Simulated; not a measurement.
An unnamed-code run. Input:

Unnamed-code input:
```yaml
crystal:
  lattice:
    - [0.0, 5.7656206709, 12.258532484]
    - [4.1172765615, 0.0, 12.258532484]
    - [4.1172765615, 5.7656206709, 0.0]
  atoms:
    - { symbol: Y, position: [0.3341271259, 0.3341271259, 0.1658728741] }
    - { symbol: Y, position: [0.1658728741, 0.1658728741, 0.3341271259] }
    - { symbol: Y, position: [0.9158728741, 0.9158728741, 0.0841271259] }
    - { symbol: Y, position: [0.0841271259, 0.0841271259, 0.9158728741] }
    - { symbol: Y, position: [0.9968675127, 0.9968675127, 0.5031324873] }
    - { symbol: Y, position: [0.5031324873, 0.5031324873, 0.9968675127] }
    - { symbol: Y, position: [0.2531324873, 0.2531324873, 0.7468675127] }
    - { symbol: Y, position: [0.7468675127, 0.7468675127, 0.2531324873] }
    - { symbol: Se, position: [0.0092184458, 0.4907815542, 0.4907815542] }
    - { symbol: Se, position: [0.4907815542, 0.0092184458, 0.0092184458] }
    - { symbol: Se, position: [0.2407815542, 0.7592184458, 0.7592184458] }
    - { symbol: Se, position: [0.7592184458, 0.2407815542, 0.2407815542] }
    - { symbol: Se, position: [0.6638727145, 0.1745971564, 0.842967568] }
    - { symbol: Se, position: [0.1745971564, 0.6638727145, 0.3185625611] }
    - { symbol: Se, position: [0.3185625611, 0.842967568, 0.1745971564] }
    - { symbol: Se, position: [0.842967568, 0.3185625611, 0.6638727145] }
    - { symbol: Se, position: [0.5861272855, 0.0754028436, 0.407032432] }
    - { symbol: Se, position: [0.0754028436, 0.5861272855, 0.9314374389] }
    - { symbol: Se, position: [0.9314374389, 0.407032432, 0.0754028436] }
    - { symbol: Se, position: [0.407032432, 0.9314374389, 0.5861272855] }
kpoints:
  mp_grid: { grid: [5, 5, 5] }
hamiltonian:
  xc: r2scan
  pseudopotentials: { kind: paw }
scf:
  occupations: { method: gaussian, width: 0.01 }
relax:
  f_tol: 0.01
  max_steps: 60
  cell: { stress_tol: 0.008 }
output: { eigenvalues: true }
```

Output (shortened):

```
Relaxation: its limit of steps is 60 (relax.max_steps)
Pseudopotentials: kind: paw
Pseudopotential: Y, paw, valence charge 11
Pseudopotential: Se, paw, valence charge 16
Functional definition: r2SCAN
Crystal: 20 atoms, lattice volume = 582.002 Å³
Basis set: ecut = 500 eV, 14747 PW (Γ), exchange–correlation on 400×384×216 points (64 copies of the dense FFT grid, shifted against one another)
Bands: 168, of which v1, the nominal top of the filled ones, is band 140 counted from 1 (139 counted from 0)
Symmetry: 8 space group operations
Space group: Fddd (ITA 70), of the structure as read, at distance tolerance 8.3e-5 Å
k-points: 27 of 125
PAW frozen core: Y, regenerated for the run's functional
PAW frozen core: Se, regenerated for the run's functional
Initial wavefunctions: pseudopotential atomic-orbital guess
Eigensolver: davidson
Functional: x = r2scan, c = r2scan; τ floored in thin density (d = 2e-4 eV/Å³)
all-band conjugate gradients solve this SCF's bands
SCF 1 converged in 8 iterations: F = -96659.452419 eV  dr2 = 2.42e-8
relax step   1: F+E_penalty+E_count = -96659.45241936 eV  Δ(F+E_penalty+E_count) = +0.000e0 eV  max|allowed force component| = 3.003e-3 eV/Å  Δτ_max = 0.0000 Å  P = -0.006 GPa  Ω = 582.002 Å³  (8 SCF iters, dr2 threshold 1.00e-7 eV, accepted)
Crystal: 20 atoms, lattice volume = 582.002 Å³
Initial density: handed on by an earlier stage of this run
Initial wavefunctions: pseudopotential atomic-orbital guess (no wavefunctions were taken with the density)
SCF 2 converged in 6 iterations: F = -96659.452419 eV  dr2 = 1.38e-12
relax step   2: F+E_penalty+E_count = -96659.45241938 eV  Δ(F+E_penalty+E_count) = -1.461e-8 eV  max|allowed force component| = 2.985e-3 eV/Å  Δτ_max = 0.0000 Å  P = -0.006 GPa  Ω = 582.002 Å³  stress off target by 8.06e-3 GPa  SCF on the basis re-selected at …
density extrapolation: transplant  |δρ|_rms = 3.123e-2 e/Å³  SAD shift = 2.849e-3 e/Å³
Crystal: 20 atoms, lattice volume = 581.885 Å³
Initial wavefunctions: those handed on with the density
SCF 3 converged in 7 iterations: F = -96659.452436 eV  dr2 = 5.99e-11
relax step   3: F+E_penalty+E_count = -96659.45243633 eV  Δ(F+E_penalty+E_count) = -1.696e-5 eV  max|allowed force component| = 2.712e-3 eV/Å  Δτ_max = 0.0010 Å  P = +0.007 GPa  Ω = 581.885 Å³  energy of the carried Pulay correction = +1.505e-5 eV  (7 SCF …
density extrapolation: transplant  |δρ|_rms = 3.123e-2 e/Å³  SAD shift = 1.752e-3 e/Å³
Crystal: 20 atoms, lattice volume = 581.909 Å³
SCF 4 converged in 6 iterations: F = -96659.452440 eV  dr2 = 9.10e-11
relax step   4: F+E_penalty+E_count = -96659.45243973 eV  Δ(F+E_penalty+E_count) = -3.393e-6 eV  max|allowed force component| = 1.978e-4 eV/Å  Δτ_max = 0.0005 Å  P = +0.000 GPa  Ω = 581.909 Å³  energy of the carried Pulay correction = +1.190e-5 eV  (6 SCF …
Crystal: 20 atoms, lattice volume = 581.909 Å³
SCF 5 converged in 5 iterations: F = -96659.452430 eV  dr2 = 1.65e-12
relax step   5: F+E_penalty+E_count = -96659.45243028 eV  Δ(F+E_penalty+E_count) = +9.442e-6 eV  max|allowed force component| = 2.001e-4 eV/Å  Δτ_max = 0.0000 Å  P = +0.000 GPa  Ω = 581.909 Å³  stress off target by 9.19e-4 GPa  SCF on the basis re-selected at …
SCF converged after 5 iterations
Stability not checked: this state was not tested for a lower state beside it, because too few of the mixer's solves of this state at the end of the SCF gave a …
Free energy (F): -96659.452430 eV
Harris-Foulkes:  -96659.452430 eV  (|F-HF|=1.46e-11)
Internal energy: -96659.452430 eV  (E = F + TS)
E sigma→0 (E₀):  -96659.452430 eV
Fermi energy:    7.665890 eV
--- Per-component energies (eV) ---
  E_band       = -5925.684379
  E_kinetic    = 3871.812050
  E_local      = -37603.084348  (includes V_loc(G=0)·N_el)
  E_nonlocal   = -6761.416449
  E_hartree    = 17687.050791
  E_xc         = -2541.558578
  E_vxc        = -3066.685602  (∫ρ·V_xc dr)
  E_paw        = -45825.040321  (= ΣΔE_a)
  E_vpaw       = 2100.868814  (= ΣTr[D̂ρ^β])
  E_aug_tail   = -0.002484  (compensation charges beyond the density's cutoff)
  E_vtau       = 158.722069  (kinetic-family band-sum trace: ∫τ·v_τ [+ j·A + Jᵃ·Aᵃ] dr)
  E_ewald      = -25464.804221
  E_core_change = -22.408871  (= ΣΔE_core)
  E_smearing   =  0.000000  (= −TS)
  E_closure    = 0.000000  (closes the sum)
  Σ components = -96659.452430   (vs F -96659.452430, Δ=0.00e0)
--- Forces (eV/Å), atoms counted from 1 ---
  atom   1  Y      0.00000000     0.00000000    -0.00001851
  atom   2  Y      0.00000000     0.00000000     0.00001851
  atom   3  Y      0.00000000     0.00000000     0.00001851
  atom   4  Y      0.00000000     0.00000000    -0.00001851
  atom   5  Y      0.00000000     0.00000000    -0.00016452
  atom   6  Y      0.00000000     0.00000000     0.00016452
  atom   7  Y      0.00000000     0.00000000     0.00016452
  atom   8  Y      0.00000000     0.00000000    -0.00016452
  atom   9  Se    -0.00006278     0.00000000     0.00000000
  atom  10  Se     0.00006278     0.00000000     0.00000000
  atom  11  Se     0.00006278     0.00000000     0.00000000
  atom  12  Se    -0.00006278     0.00000000     0.00000000
  atom  13  Se    -0.00002999     0.00007006     0.00020010
  atom  14  Se     0.00002999    -0.00007006     0.00020010
  atom  15  Se    -0.00002999    -0.00007006    -0.00020010
  atom  16  Se     0.00002999     0.00007006    -0.00020010
  atom  17  Se     0.00002999    -0.00007006    -0.00020010
  atom  18  Se    -0.00002999     0.00007006    -0.00020010
  atom  19  Se     0.00002999     0.00007006     0.00020010
  atom  20  Se    -0.00002999    -0.00007006     0.00020010
  max |Σ_I F_I| component: 1.08e-19 eV/Å
--- Stress (GPa, compression-positive) ---
        0.000919       0.000000       0.000000
        0.000000       0.000551       0.000000
        0.000000       0.000000      -0.000164
  P = ⅓ Tr σ = 0.0004 GPa (0.004 kbar)
  The stress holds the Pulay correction. Without it, at fixed plane waves, as pw.x and ABINIT print it: P = -0.0201 GPa
  The stress includes an estimate of the error left by incomplete SCF convergence (largest component  0.0000 GPa …
--- Band table (eV; the first three rows and the last of 27) ---
  k-point 0: bands = ["-40.0587", "-40.0583", "-40.0583", "-40.0579", "-40.0578", "-40.0578", "-40.0577", "-40.0577", "-40.0454", "-40.0454", "-40.0453", "-40.0452", "-40.0452", "-40.0452", "-40.0450", "-40.0450", "-40.0433", "-40.0433", "-40.0433", …
  k-point 1: bands = ["-40.0586", "-40.0583", "-40.0582", "-40.0579", "-40.0579", "-40.0578", "-40.0578", "-40.0577", "-40.0454", "-40.0454", "-40.0453", "-40.0452", "-40.0452", "-40.0452", "-40.0451", "-40.0450", "-40.0433", "-40.0433", "-40.0433", …
  k-point 2: bands = ["-40.0584", "-40.0582", "-40.0581", "-40.0580", "-40.0580", "-40.0579", "-40.0578", "-40.0578", "-40.0453", "-40.0453", "-40.0453", "-40.0453", "-40.0452", "-40.0451", "-40.0451", "-40.0451", "-40.0433", "-40.0433", "-40.0433", …
  k-point 26: bands = ["-40.0585", "-40.0585", "-40.0580", "-40.0580", "-40.0579", "-40.0578", "-40.0578", "-40.0577", "-40.0454", "-40.0454", "-40.0453", "-40.0453", "-40.0452", "-40.0452", "-40.0451", "-40.0450", "-40.0433", "-40.0433", "-40.0433", …
  band table: 168 of 168 bands, residual norms ≤ 1.0e-3 eV
--- Relaxed structure (3 steps of the walk, 3 accepted, 2 SCFs on fresh bases) ---
  F+E_penalty+E_count = -96659.45243028 eV   max|allowed force component| = 2.001e-4 eV/Å   (the final SCF, on the basis selected at the relaxed cell)
to start a new deck from the relaxed geometry:
  cell:  # Å, volume = 581.9094 Å³
    - [0.0, 5.764899443248616, 12.258193243219285]
    - [4.117249759911415, 0.0, 12.258193243219285]
    - [4.117249759911415, 5.764899443248616, 0.0]
  atoms:
    - { symbol: Y, position: [0.3341473491495207, 0.3341473491495207, 0.1658526508504793] }
    - { symbol: Y, position: [0.16585265085047923, 0.16585265085047918, 0.3341473491495208] }
    - { symbol: Y, position: [0.9158526508504793, 0.9158526508504793, 0.0841473491495206] }
    - { symbol: Y, position: [0.08414734914952074, 0.08414734914952074, 0.9158526508504792] }
    - { symbol: Y, position: [0.9968453018281973, 0.9968453018281966, 0.503154698171803] }
    - { symbol: Y, position: [0.5031546981718035, 0.5031546981718028, 0.9968453018281969] }
    - { symbol: Y, position: [0.253154698171803, 0.253154698171803, 0.7468453018281969] }
    - { symbol: Y, position: [0.7468453018281969, 0.7468453018281969, 0.253154698171803] }
    - { symbol: Se, position: [0.009247226251051233, 0.49075277374894877, 0.49075277374894877] }
    - { symbol: Se, position: [0.4907527737489489, 0.009247226251051122, 0.009247226251051122] }
    - { symbol: Se, position: [0.24075277374894904, 0.759247226251051, 0.7592472262510508] }
    - { symbol: Se, position: [0.7592472262510511, 0.24075277374894888, 0.24075277374894877] }
    - { symbol: Se, position: [0.6638356354831744, 0.17462904874053364, 0.8429431186531766] }
    - { symbol: Se, position: [0.174629048740534, 0.663835635483174, 0.31859219712311515] }
    - { symbol: Se, position: [0.31859219712311526, 0.8429431186531765, 0.17462904874053387] }
    - { symbol: Se, position: [0.8429431186531768, 0.31859219712311493, 0.6638356354831744] }
    - { symbol: Se, position: [0.5861643645168261, 0.07537095125946591, 0.4070568813468233] }
    - { symbol: Se, position: [0.07537095125946625, 0.5861643645168257, 0.9314078028768848] }
    - { symbol: Se, position: [0.9314078028768847, 0.40705688134682283, 0.07537095125946636] }
    - { symbol: Se, position: [0.40705688134682316, 0.9314078028768844, 0.5861643645168262] }
```

Cost: roughly 40 core-minutes on shared cores.

The workflow started from a Materials Project entry (that database holds measured and hypothetical structures alike); the Crystallography Open Database copy checked does not list it. Whether it is the stable phase at ambient conditions was not checked. The cell was relaxed with r²SCAN under the symmetry of its start; whether a distortion lowers the energy is not shown. No spin polarisation was allowed. Scalar-relativistic: spin–orbit coupling is off unless named, which matters more the heavier the elements.

Potentials: the later of the program's two PAW sets.

The unnamed code is a plane-wave DFT program.
